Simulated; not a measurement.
Starting cell, HgI₂ (space group P4_2/nmc):

```
CELL_PARAMETERS angstrom
      4.41365     0.00000     0.00000
      0.00000     4.41365     0.00000
      0.00000     0.00000    12.34450
ATOMIC_POSITIONS crystal
  Hg 0.00000 0.00000 0.50000
  Hg 0.50000 0.50000 0.00000
  I  0.50000 0.00000 0.14420
  I  0.50000 0.00000 0.64420
  I  0.00000 0.50000 0.35580
  I  0.00000 0.50000 0.85580
```

Two-dimensional scan of atom 4 (I, nearest neighbour Hg at 2.835 Å; its periodic images, 4.4 Å or more away, move with it): u runs along (0.707, 0.707, 0.000), v along (0.000, 0.000, 1.000) (Cartesian). Cell and other atoms are fixed.

All values below come from PBE-D3(BJ) (plane waves to 420 eV, PAW, scalar-relativistic). k mesh 6×6×3 (Γ-centred), Fermi-Dirac smearing 0.05 eV. The energy includes the smearing's −TS. HgI2 was relaxed with its symmetry unable to fall. Spin-orbit coupling is left out, though Hg and I are heavy. The zero of ΔE is the undisplaced structure. Axes are in Å.

| ΔE (eV/cell) | u = -0.430 | u = -0.287 | u = -0.143 | u = 0.000 | u = 0.143 | u = 0.287 | u = 0.430 |
|---|---|---|---|---|---|---|---|
| v = -0.430 | 1.021 | 0.707 | 0.515 | 0.450 | 0.515 | 0.707 | 1.021 |
| v = -0.287 | 0.584 | 0.368 | 0.235 | ___ | 0.235 | 0.368 | 0.584 |
| v = -0.143 | 0.313 | 0.166 | 0.075 | 0.045 | 0.075 | 0.166 | 0.313 |
| v = 0.000 | 0.183 | 0.082 | 0.021 | 0.000 | 0.021 | 0.082 | 0.183 |
| v = 0.143 | ___ | 0.099 | 0.056 | 0.041 | 0.056 | 0.099 | ___ |
| v = 0.287 | 0.256 | 0.198 | 0.165 | 0.154 | 0.165 | 0.198 | 0.256 |
| v = 0.430 | 0.416 | 0.364 | 0.333 | 0.324 | 0.333 | 0.364 | 0.416 |

What belongs in the gaps?


- v = -0.287, u = 0.000: 0.191
- v = 0.143, u = -0.430: 0.171
- v = 0.143, u = 0.430: 0.171

(A displaced cell: forces are minus the slopes of the energy, force constants its curvatures, and phonons follow from these.)
